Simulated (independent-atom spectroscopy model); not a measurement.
Simulated ion backscattering from a thin film (Rutherford cross sections with L'Ecuyer screening, mean atomic weights, no energy loss or resonances); ideal resolution, and atoms about as light as the ion give no peak. Conditions: 1 MeV ⁴He ions, scattering angle 120°.

Problem. Which composition gives this spectrum?

```
energy (keV)  relative intensity
         712                19.2
         815                12.2
         914               100.0
```

In this model the signal per atom, relative to the largest, is 0.0958 for the peak at 712, 0.243 for the peak at 815, 1.00 for the peak at 914.

A. Cs₂CoCl₄
B. CsCoCl₃
C. Cs₃CoCl₅
D. Cs₂Co₂Cl₃

Solution. A. Assignments: 712 Cl, 815 Co, 914 Cs. Intensity over signal per atom gives Cl 19.2/0.0958 ≈ 200, Co 12.2/0.243 ≈ 50, Cs 100.0/1.00 ≈ 100, in the ratio 4 : 1 : 2.
